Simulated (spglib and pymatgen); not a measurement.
The cell below is in an arbitrary setting: basis, origin, orientation and order of atoms are not standard.

```
WS2
1.0
    1.59244    -0.91939    12.97960
   -3.18487     1.83879    -6.48980
    0.00000    -1.83879     6.48980
S W
2 1
Direct
  0.96810   0.01904   0.56821
  0.64772   0.85885   0.56821
  0.47460   0.27229   0.56821
```

Question: Determine the space group and list the independent atoms.

Answer: Trigonal, point group 3m, Pearson symbol hR3; the primitive cell holds 3 atoms. Sites, in one of the equivalent choices of origin:

Space group R3m, hexagonal axes (No. 160); a = b = 3.1849 Å, c = 19.4694 Å, α = β = 90.00°, γ = 120.00°

| atom | site | symmetry | x | y | z |
|---|---|---|---|---|---|
| W | 3a | 3m | 0.0000 | 0.0000 | 0.0007 |
| S | 3a | 3m | 0.0000 | 0.0000 | 0.4141 |
| S | 3a | 3m | 0.0000 | 0.0000 | 0.2539 |

Structure: Materials Project mp-9813, relaxed with DFT. Worked out with spglib and pymatgen to 0.01 Å.
